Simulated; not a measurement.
An unnamed-code run. Input:

Unnamed-code input:
```yaml
crystal:
  lattice:
    - [-4.466985791, 0.0, 0.0]
    - [-0.1276991635, -0.166580573, -10.8842936516]
    - [-2.1542482815, -3.9910652288, 0.0]
  atoms:
    - { symbol: Te, position: [0.0116109631, 0.0033532292, 0.2538628964] }
    - { symbol: Te, position: [0.7552849659, 0.8245494807, 0.9956314102] }
    - { symbol: Te, position: [0.7580056802, 0.3388340944, 0.9922467256] }
    - { symbol: Se, position: [0.2320302376, 0.6575890914, 0.7722766124] }
    - { symbol: Se, position: [0.2309107646, 0.1720572065, 0.7771247246] }
    - { symbol: Se, position: [0.0121573884, 0.5037068977, 0.2088676309] }
kpoints:
  mp_grid: { grid: [7, 3, 7] }
  band_path:
    path:
      - [[0.0, 0.0, 0.0], [0.5, 0.0, 0.0]]  # Γ-X
      - [[0.0, 0.5, 0.0], [0.0, 0.0, 0.0], [0.0, 0.0, 0.5]]  # Y-Γ-Z
      - [[0.5, 0.5, 0.5], [0.0, 0.0, 0.0], [0.0, 0.5, 0.5]]  # R-Γ-T
      - [[0.5, 0.0, 0.5], [0.0, 0.0, 0.0], [0.5, 0.5, 0.0]]  # U-Γ-V
      - [VBM, CBM]
    npoints: 16
hamiltonian:
  xc: r2scan
  pseudopotentials: { paw: { folder: ./paw }, kind: paw }
scf:
  n_extra_bands: 12
  convergence: { dr2_threshold: 0.0000000001 }
  occupations: { method: fixed }
checkpoint: { write: static.run }
output:
  forces: true
  stress: true
  eigenvalues: true
  cutoff_correction: 700 eV
  dos:
    e_range: [-15.0, 12.0]
    de: 0.05
    nscf_kmesh: { grid: [11, 4, 11] }
    projected: { site_lists: { cell: [Se, Te] } }
```

Output (shortened):

```
Pseudopotentials: kind: paw
Pseudopotential: Te, paw, valence charge 16
Pseudopotential: Se, paw, valence charge 16
Functional definition: r2SCAN
Crystal: 6 atoms, lattice volume = 194.046 Å³
Basis set: ecut = 500 eV, 4947 PW (Γ), exchange–correlation on 144×320×144 points (64 copies of the dense FFT grid, shifted against one another)
Bands: 60, of which v1, the nominal top of the filled ones, is band 48 counted from 1 (47 counted from 0)
Symmetry: 1 space group operations
Space group: P1 (ITA 1), of the structure as read, at distance tolerance 5.8e-5 Å
k-points: 74 of 147 (time reversal used)
PAW frozen core: Te, regenerated for the run's functional
PAW frozen core: Se, regenerated for the run's functional
Initial density: superposition of atomic densities (chi_scale 0.1, normalization cell, long waves kept (reshape's long-wave potential 0.85 eV rms))
Initial wavefunctions: pseudopotential atomic-orbital guess
Eigensolver: davidson
Functional: x = r2scan, c = r2scan; τ floored in thin density (d = 2e-4 eV/Å³)
SCF iter   1: F=—  HF=-37421.772440 eV  |F-HF|=—  |Δ(HF+E_count)|=         —  Δρ=3.94e-2  dr2=2.08e1  dr2_τ=4.94e-2  ethr=3.10e-3  ⟨swp⟩=5.0  Hψ=14890  notcnv=0  defer=666
all-band conjugate gradients solve this SCF's bands
preconditioner: auto → Resta (q_TF=auto, 2.426 Å⁻¹)
SCF iter   2: F=—  HF=-37419.600662 eV  |F-HF|=—  |Δ(HF+E_count)|=    2.17e0  Δρ=2.29e-2  dr2=3.97e0  dr2_τ=7.61e-2  ethr=3.10e-3  ⟨swp⟩=5.0  Hψ=9872  notcnv=0  defer=715
SCF iter   3: F=—  HF=-37419.192212 eV  |F-HF|=—  |Δ(HF+E_count)|=   4.08e-1  Δρ=1.29e-2  dr2=2.31e-1  dr2_τ=2.23e-3  ethr=3.10e-3  ⟨swp⟩=3.0  Hψ=4963  notcnv=0  defer=678
SCF iter   4: F=—  HF=-37419.193318 eV  |F-HF|=—  |Δ(HF+E_count)|=   1.11e-3  Δρ=5.01e-3  dr2=6.11e-2  dr2_τ=6.04e-4  ethr=2.40e-4  ⟨swp⟩=3.2  Hψ=8247  notcnv=0  defer=732
SCF iter   5: F=—  HF=-37419.196922 eV  |F-HF|=—  |Δ(HF+E_count)|=   3.60e-3  Δρ=1.20e-3  dr2=1.29e-2  dr2_τ=1.53e-4  ethr=6.36e-5  ⟨swp⟩=3.9  Hψ=7598  notcnv=0  defer=740
SCF iter   6: F=—  HF=-37419.195996 eV  |F-HF|=—  |Δ(HF+E_count)|=   9.27e-4  Δρ=4.67e-4  dr2=4.59e-4  dr2_τ=1.09e-5  ethr=1.34e-5  ⟨swp⟩=3.0  Hψ=4901  notcnv=0  defer=740
SCF iter   7: F=—  HF=-37419.196219 eV  |F-HF|=—  |Δ(HF+E_count)|=   2.24e-4  Δρ=1.74e-4  dr2=8.51e-5  dr2_τ=2.36e-6  ethr=4.78e-7  ⟨swp⟩=2.0  Hψ=7778  notcnv=0  defer=707
SCF iter   8: F=—  HF=-37419.196243 eV  |F-HF|=—  |Δ(HF+E_count)|=   2.36e-5  Δρ=5.44e-5  dr2=8.35e-6  dr2_τ=2.82e-7  ethr=8.86e-8  ⟨swp⟩=2.0  Hψ=7564  notcnv=0  defer=651
SCF iter  14: F=-37419.196219 eV  HF=-37419.196219 eV  |F-HF|=2.18e-11  |Δ(HF+E_count)|=  5.82e-11  Δρ=7.37e-8  dr2=3.93e-11  dr2_τ=2.11e-13  ethr=1.00e-12  ⟨swp⟩=19.4  Hψ=30398  notcnv=0
SCF 1 converged in 14 iterations: F = -37419.196219 eV  dr2 = 3.93e-11
NSCF: frozen V_eff on 112 k-points
NSCF: frozen V_eff on 112 k-points
NSCF: frozen V_eff on 112 k-points
NSCF: frozen V_eff on 112 k-points
NSCF: frozen V_eff on 112 k-points
NSCF: frozen V_eff on 5 k-points
NSCF: frozen V_eff on 28 k-points
NSCF: frozen V_eff on 105 k-points
NSCF: frozen V_eff on 76 k-points
NSCF: frozen V_eff on 40 k-points
NSCF: frozen V_eff on 64 k-points
NSCF: frozen V_eff on 46 k-points
NSCF: frozen V_eff on 46 k-points
NSCF: frozen V_eff on 46 k-points
NSCF: frozen V_eff on 32 k-points
NSCF: frozen V_eff on 11 k-points
NSCF: frozen V_eff on 21 k-points
NSCF: frozen V_eff on 20 k-points
NSCF: frozen V_eff on 17 k-points
NSCF: frozen V_eff on 22 k-points
NSCF: frozen V_eff on 12 k-points
NSCF: frozen V_eff on 1 k-points
NSCF: frozen V_eff on 1 k-points
NSCF: frozen V_eff on 133 k-points
NSCF: frozen V_eff on 243 k-points
WARN: pass on a band path, mesh or list of k-points …
SCF converged after 14 iterations
Free energy (F): -37419.196219 eV
Harris-Foulkes:  -37419.196219 eV  (|F-HF|=2.18e-11)
Internal energy: -37419.196219 eV  (E = F + TS)
E sigma→0 (E₀):  -37419.196219 eV
Estimated correction to a cutoff of 700 eV: -0.003197 eV
Fermi energy:    6.687985 eV
--- Per-component energies (eV) ---
  E_band       = -2176.683484
  E_kinetic    = 841.550733
  E_local      = -13822.060713  (includes V_loc(G=0)·N_el)
  E_nonlocal   = -867.473728
  E_hartree    = 7033.336518
  E_xc         = -579.813851
  E_vxc        = -614.472214  (∫ρ·V_xc dr)
  E_paw        = -20506.572268  (= ΣΔE_a)
  E_vpaw       = -1815.410661  (= ΣTr[D̂ρ^β])
  E_aug_tail   = 0.000038  (compensation charges beyond the density's cutoff)
  E_vtau       = 34.510028  (kinetic-family band-sum trace: ∫τ·v_τ [+ j·A + Jᵃ·Aᵃ] dr)
  E_ewald      = -9513.723288
  E_core_change = -4.439659  (= ΣΔE_core)
  E_smearing   =  0.000000  (= −TS)
  E_closure    = 0.000000  (closes the sum)
  Σ components = -37419.196219   (vs F -37419.196219, Δ=0.00e0)
  [band-id]    e_kinetic+e_local+e_nonlocal+2·e_hartree+e_vxc+e_vpaw+e_augmentation_tail+e_vtau = -2176.683480   (vs E_band -2176.683484, Δ=3.37e-6)
--- Forces (eV/Å), atoms counted from 1 ---
  atom   1  Te     0.00036602     0.00038588    -0.00018462
  atom   2  Te    -0.00052241    -0.00016093    -0.00014013
  atom   3  Te     0.00009509     0.00007424     0.00003494
  atom   4  Se     0.00017860    -0.00039712     0.00048859
  atom   5  Se    -0.00035339    -0.00019742     0.00003731
  atom   6  Se     0.00023719     0.00029504    -0.00023268
  max |Σ_I F_I| component: 3.40e-6 eV/Å
--- Stress (GPa, compression-positive) ---
        0.001376      -0.000989      -0.000161
       -0.000989      -0.000542      -0.000365
       -0.000161      -0.000365      -0.002742
  P = ⅓ Tr σ = -0.0006 GPa (-0.006 kbar)
  The stress holds the Pulay correction. Without it, at fixed plane waves, as pw.x and ABINIT print it: P = -0.0108 GPa
  The stress includes an estimate of the error left by incomplete SCF convergence (largest component  0.0000 GPa …
--- Band table (eV; the first three rows and the last of 74) ---
  k-point 0: bands = ["-42.3989", "-42.3815", "-42.2940", "-42.2904", "-42.2199", "-42.2031", "-42.2004", "-42.1588", "-42.1337", "-42.1238", "-42.0725", "-42.0620", "-42.0377", "-42.0143", "-41.9839", "-31.4090", "-31.4062", "-31.3934", "-31.3721", "-31.3249", "-31.3057", "-31.1827", "-31.1690", "-31.1377", "-31.1318", "-31.1277", "-31.0885", "-31.0849", "-31.0686", "-31.0340", "-8.6919", "-7.7227", "-6.7641", "-4.8761", "-3.8693", "-2.1589", "2.1627", "3.0280", "3.1947", "3.3872", "3.5908", "3.9909", "4.7263", "4.9683", "5.0956", "5.4950", "5.6874", "6.3057", "7.6915", "7.9349", "8.1192", "8.3438", "8.5431", "8.8435", "12.3301", "12.7375", "13.1814", "13.3437", "13.4571", "13.5246"]
  k-point 1: bands = ["-42.3989", "-42.3815", "-42.2940", "-42.2904", "-42.2199", "-42.2031", "-42.2004", "-42.1588", "-42.1336", "-42.1238", "-42.0725", "-42.0620", "-42.0377", "-42.0142", "-41.9839", "-31.4090", "-31.4062", "-31.3934", "-31.3721", "-31.3248", "-31.3054", "-31.1828", "-31.1690", "-31.1374", "-31.1319", "-31.1276", "-31.0894", "-31.0849", "-31.0686", "-31.0336", "-8.6231", "-7.6578", "-6.7046", "-4.9079", "-3.8562", "-2.3627", "2.0196", "2.5184", "2.9915", "3.2867", "3.4823", "3.7171", "4.8496", "5.0403", "5.2265", "5.3765", "5.6086", "6.1791", "7.9798", "8.2091", "8.2550", "8.5075", "8.7880", "8.9666", "12.4212", "12.7577", "12.9505", "13.2125", "13.8648", "13.9308"]
  k-point 2: bands = ["-42.3989", "-42.3815", "-42.2940", "-42.2904", "-42.2199", "-42.2031", "-42.2004", "-42.1588", "-42.1336", "-42.1239", "-42.0725", "-42.0620", "-42.0377", "-42.0142", "-41.9839", "-31.4088", "-31.4062", "-31.3935", "-31.3720", "-31.3245", "-31.3048", "-31.1828", "-31.1689", "-31.1369", "-31.1323", "-31.1274", "-31.0912", "-31.0849", "-31.0686", "-31.0326", "-8.4544", "-7.4995", "-6.5691", "-4.9875", "-3.8369", "-2.8109", "1.5762", "1.9869", "2.5765", "2.9222", "3.2595", "3.3322", "4.7178", "4.9077", "5.1246", "5.4061", "5.8547", "5.9292", "8.3393", "8.4196", "8.6633", "8.7574", "9.3752", "9.6549", "11.8818", "12.9741", "13.1221", "13.5618", "14.2213", "14.6655"]
  k-point 73: bands = ["-42.3989", "-42.3815", "-42.2940", "-42.2904", "-42.2199", "-42.2031", "-42.2004", "-42.1587", "-42.1337", "-42.1239", "-42.0725", "-42.0620", "-42.0377", "-42.0142", "-41.9839", "-31.4082", "-31.4066", "-31.3929", "-31.3713", "-31.3248", "-31.3050", "-31.1827", "-31.1689", "-31.1363", "-31.1330", "-31.1276", "-31.0917", "-31.0845", "-31.0683", "-31.0326", "-8.2599", "-7.3619", "-6.0987", "-5.1337", "-3.9317", "-3.3901", "1.3486", "1.6712", "1.9043", "2.1762", "2.8566", "3.3960", "4.1030", "4.7310", "4.7960", "5.4853", "6.0305", "6.2988", "8.4188", "8.5372", "9.2007", "9.4809", "9.7334", "10.2607", "12.0404", "12.6581", "14.0153", "14.2618", "15.0907", "15.3262"]
  band table: 60 of 60 bands, residual norms ≤ 1.0e-3 eV
```

Cost: about 22 core-minutes (a rough figure) on shared cores.

The first step of the workflow began from a Materials Project structure, measured or hypothetical; the Crystallography Open Database copy checked does not list it. Its standing as an ambient phase is unchecked. The cell was relaxed with r²SCAN under the symmetry of its start; its stability against distortions is not shown here. A crystal of weakly bound chains computed without a dispersion correction: the cell and the soft elastic constants depend strongly on that. Spin–orbit coupling is left out wherever it is not named.

Potentials: the earlier of the program's two PAW sets. The files were generated under PBE; for other functionals the program regenerates the frozen cores, and for LDA and PBEsol the local potential too.

The unnamed code is a plane-wave DFT program.
